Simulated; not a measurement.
A short materials screen. A cold calorimeter or bolometer resolves small energies when its absorber holds little heat, and in an insulator that falls as (T/Θ)³.

The yardstick is sapphire. A cube of 1 mm edge at 0.3 K; all rows have a gap at this level.

Computed with a plane-wave PAW program. Debye temperature: r²SCAN, elastic tensor, Hill average; volume per atom, density: r²SCAN, relaxed cell.

Model phases, started by placing the elements on a structure type or from a typed cell, with no claim that they are known: 6H-BN; 4H-CdS. Runs started from generated or typed cells of the structure named: PbF2. Over 15 meV/atom above the lowest phase of their formula at hand: 6H-BN (65 meV/atom above a layered BN, by r²SCAN without a dispersion term, which leaves their order uncertain). Spin–orbit coupling is left out unless named.

Working rules: C per volume = 1944 J/(K·mol)(T/Θ)³/(0.6022 V) = 3228 (T/Θ)³/V; thermodynamic noise = √(k_B T² C_total); relative noise = noise/noise_ref.

| crystal | Debye temperature (K) | V (Å³/atom) | density (g/cm³) | C (J/K per cm³) | noise (eV) | noise (relative) |
|---|---|---|---|---|---|---|
| sapphire (α-Al2O3), reference | 1040 | 8.50 | 3.99 | 9.115e-9 | 21.01 | 1.00 |
| LiF (rock salt) | 760 | 7.94 | 2.71 | 2.501e-8 | 34.80 | 1.66 |
| PbF2 (fluorite) | 230 | 17.30 | 7.84 | 4.141e-7 | 141.6 | 6.7 |
| 6H-BN | 1940 | 5.88 | 3.50 | ? | ? | ? |
| 4H-CdS | 217 | 25.39 | 4.72 | 3.359e-7 | 127.5 | 6.1 |
| ZnF2 (rutile) | 409 | 11.53 | 4.96 | ? | ? | ? |

**Question.** What belongs in the gaps?

**Answer.** 
- ZnF2: C = 3228 × (0.3/409)³/11.53 = 1.105e-7 J/K per cm³; noise: 0.3 × √(1.3806×10⁻²³ × 1.105e-7 × 0.00100)/1.602×10⁻¹⁹ = 73.14 eV; relative noise: 73.14/21.01 = 3.5.
- 6H-BN: C = 3228 × (0.3/1940)³/5.88 = 2.030e-9 J/K per cm³; noise: 0.3 × √(1.3806×10⁻²³ × 2.030e-9 × 0.00100)/1.602×10⁻¹⁹ = 9.914 eV; relative noise: 9.914/21.01 = 0.47.

Ranking by relative noise, lowest first: 6H-BN (0.47 ± 0.028), sapphire (1.00 ± 0.060), LiF (1.66 ± 0.10), ZnF2 (3.5 ± 0.21), 4H-CdS (6.1 ± 0.37), PbF2 (6.7 ± 0.41). The ± follows from allowances picked for this note (Debye temperature 4 %, volume per atom 1 %), carried to first order and added in quadrature, each row's own inputs moving alone; ≈ joins neighbours closer than their two ± added in quadrature. 1 of the 5 others clearly beat the reference on this figure.

Θ comes from averaged elastic constants. Free carriers, two-level defects, nuclear spins and metal films add heat capacity that the Debye law lacks. Where several phases of a formula are at hand, those over 0.1 eV/atom above the lowest were not drawn (by r²SCAN where it compared them, else by the largest value; a layered or molecular lowest phase counts only with a dispersion term); other phases could lie lower still. Rows were sampled with a lean to familiar crystals, related or not, whatever their agreement with measurement; tables with many equal figures were not kept. Limits of the draw: gap over 1 eV but for Si, Ge and GaAs, no magnets; for moduli and speeds, an anisotropy index under 2.5, no layered crystals; no unfamiliar magnets, and cubic perovskites only if shown or known to be stable. As a rule kept out of such tables: 4f compounds, open-shell compounds run without a Hubbard term, cells found unstable in the tests at hand, cells close to a higher symmetry, and runs set to a pressure or over 12 % in volume from the crystal's fullest run.
